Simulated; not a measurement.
Monolayer W2Cl2N (M2XT2 MXene (hcp sites)-type, P-3m1 in the vacuum cell, 5 atoms) is relaxed with the unnamed program at the r²SCAN+D4 level (PAW). What in-plane lattice and thickness result?

a = 3.109 Å; 6.03 Å between the outermost nuclei.

Electronic character: metallic. Work function: 4.23 eV. Gap with spin–orbit coupling: none. Bader charges: Cl -0.59, W +1.38, N -1.59 e.

The layer was typed in or built on a layer type; whether it exists free-standing was not checked. Symmetry was held in the r²SCAN+D4 relaxation; whether a distortion lowers the energy is not shown. The workflow began spin-polarised and lost its moments. Scalar-relativistic: spin–orbit coupling is off unless named, which matters more the heavier the elements.

Potentials: the later of the program's two PAW sets.
